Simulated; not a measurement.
The relaxed structure here is a generated cell of WSe2: the first start was made by placing the elements on the sites of a structure type, and the end was not matched to a known phase here, so it may be hypothetical. Known forms of WSe2 include space group No. 194.

One stationary structure of WSe₂. Space group Pnnm (No. 58), AFLOW prototype AB2_oP6_58_a_g (as in Fe2C). Calculation: PBEsol (plane waves to 420 eV, PAW, scalar-relativistic).

```cif
data_Se4W2
_chemical_formula_sum 'W2 Se4'
_space_group_name_H-M_alt 'Pnnm'
_space_group_IT_number 58
_space_group_name_Hall '-P 2 2n'
_cell_length_a 5.56464
_cell_length_b 6.29579
_cell_length_c 3.24226
_cell_angle_alpha 90.000
_cell_angle_beta 90.000
_cell_angle_gamma 90.000
loop_
_space_group_symop_operation_xyz
  'x, y, z'
  '-x, -y, -z'
  '-x, -y, z'
  'x, y, -z'
  'x+1/2, -y+1/2, -z+1/2'
  '-x+1/2, y+1/2, z+1/2'
  '-x+1/2, y+1/2, -z+1/2'
  'x+1/2, -y+1/2, z+1/2'
loop_
_atom_site_label
_atom_site_type_symbol
_atom_site_symmetry_multiplicity
_atom_site_Wyckoff_symbol
_atom_site_fract_x
_atom_site_fract_y
_atom_site_fract_z
_atom_site_occupancy
W1 W 2 a 0.00000 0.00000 0.00000 1
Se1 Se 4 g 0.19549 0.64436 0.00000 1
```

```json
{
 "volume_per_atom": "18.93 Å³",
 "band_gap": "no gap (metallic)",
 "Density of states at the Fermi level": "about 0.36 states/eV/atom (0.05 eV Fermi–Dirac broadening, 9×8×14 k-mesh)",
 "shortest_distances": "Se–W 2.49 Å; Se–Se 2.84 Å; W–W 3.24 Å",
 "k-mesh": "9×8×14"
}
```

Band energies at high-symmetry points (eV from the Fermi level; labels of this space group; no spin-orbit coupling), from −5 eV up to 4.2 eV:

```
point                                                                                                         energies
-----  ---------------------------------------------------------------------------------------------------------------
Γ                             -4.90 -4.12 -3.95 -2.96 -2.88 -2.21 -1.43 -1.36 -0.47 0.06 0.08 0.14 0.36 0.37 0.63 3.39
X      -4.52 -4.52 -4.38 -4.38 -3.07 -3.07 -1.69 -1.69 -1.42 -1.42 -1.03 -1.03 1.62 1.62 1.65 1.65 3.46 3.46 4.12 4.12
S      -4.60 -4.60 -3.27 -3.27 -3.20 -3.20 -2.74 -2.74 -1.92 -1.92 -0.12 -0.12 0.29 0.29 1.88 1.88 4.15 4.15 4.17 4.17
Y                  -4.42 -4.42 -2.84 -2.84 -1.77 -1.77 -1.41 -1.41 -0.94 -0.94 1.44 1.44 1.53 1.53 3.21 3.21 3.94 3.94
Z                  -4.74 -4.74 -4.32 -4.32 -4.26 -4.26 -2.13 -2.13 -0.19 -0.19 1.74 1.74 2.29 2.29 2.55 2.55 4.08 4.08
U                                      -4.57 -4.57 -3.56 -3.56 -1.13 -1.13 -0.19 -0.19 -0.03 -0.03 2.50 2.50 3.47 3.47
R                            -4.49 -4.49 -4.44 -4.44 -2.75 -2.75 -1.91 -1.91 -0.48 -0.48 0.81 0.81 2.43 2.43 3.44 3.44
T                            -4.42 -4.42 -4.03 -4.03 -2.72 -2.72 -2.63 -2.63 -1.48 -1.48 1.27 1.27 2.59 2.59 3.54 3.54
```

The calculation was run without spin polarisation, so magnetic order was not tested.

The run could not lose the symmetry of its start: the end is stationary, and may be a saddle point rather than a minimum.
